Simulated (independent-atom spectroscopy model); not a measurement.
Calculated for a thin film: kinematic factor at the mean atomic weight, Rutherford cross section in the laboratory frame with L'Ecuyer screening, area = atoms × cross section. Energy loss, isotope splitting and nuclear resonances are left out, resolution is ideal, and atoms about as light as the ion give no peak. Conditions: 2 MeV ⁷Li ions, scattering angle 170°.

**Question.** Which composition gives this spectrum?

```tsv
energy (keV)	relative intensity
92	0.14
1539	100.0
```

In this model the signal per atom, relative to the largest, is 0.00409 for the peak at 92, 1.00 for the peak at 1539.

A. BPd₅
B. BPd₃
C. BPd₂
D. BPd₆

**Answer.** B. Assignments: 92 B, 1539 Pd. Intensity over signal per atom gives B 0.14/0.00409 ≈ 33, Pd 100.0/1.00 ≈ 100, in the ratio 1 : 3.
